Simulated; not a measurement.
Crystals of one structure type (rock salt) and one family of elements, relaxed and computed with an electronic-structure code at the PBEsol level (PAW).

```
crystal  V (Å³/atom)  gap (eV)
-------  -----------  --------
LiF             8.05      9.05
LiCl           16.23      6.35
KF             18.68      6.15
LiBr           19.80         ?
NaBr           26.02      4.07
NaI            32.82      3.59
CsCl           41.03      4.89
```

Problem. Fit a straight line to E_g against V and predict the withheld value.

Solution. Least squares on the 6 shown rows: E_g = -0.135 × V + (8.897), with a scatter of 1.05. For LiBr this gives 6.22. The run itself gave 4.98, so the line misses by more than its scatter: volume alone doesn't fix the gap.

Not the usual ambient phase: CsCl, rock salt. All cells were relaxed under the symmetry of their starts (and spin orders); stability against distortions was not tested throughout. Spin–orbit coupling is left out wherever it is not named.

Potentials: the later of the program's two PAW sets.
